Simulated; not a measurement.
Problem. GaSe in space group P6_3mc (No. 186; Pearson symbol hP16) is relaxed with PBE in a plane-wave PAW code. What lattice parameters of the conventional cell result?

Solution. a = 3.816 Å, c = 36.502 Å.

Problem. Give the free coordinates with the occupied sites.

Solution. In one choice of origin and axes:

```csv
atom,site,symmetry,x,y,z
Ga,2b,3m.,0.3333,0.6667,0.2172
Ga,2a,3m.,0.0000,0.0000,0.0347
Ga,2b,3m.,0.3333,0.6667,0.2848
Ga,2a,3m.,0.0000,0.0000,0.4670
Se,2a,3m.,0.0000,0.0000,0.1851
Se,2b,3m.,0.3333,0.6667,0.4349
Se,2b,3m.,0.6667,0.3333,0.0668
Se,2a,3m.,0.0000,0.0000,0.3169
```

Problem. Is it a metal or does it have a gap at this level?

Solution. A gap of 1.34 eV.

The first step of the workflow began from a Materials Project structure, measured or hypothetical; the Crystallography Open Database files this formula in space group No. 186, but the cells were not matched. It is not the phase usual at ambient conditions (space group No. 194). The PBE relaxation kept the symmetry of its start; its stability against distortions is not shown here. The volume lies over 15 % above that of the usual cell of this phase: another minimum, or an error of the functional. A crystal of weakly bound layers computed without a dispersion correction: the cell and the soft elastic constants depend strongly on that. Scalar-relativistic: spin–orbit coupling is off unless named, which matters more the heavier the elements.

Potentials: the earlier of the program's two PAW sets.
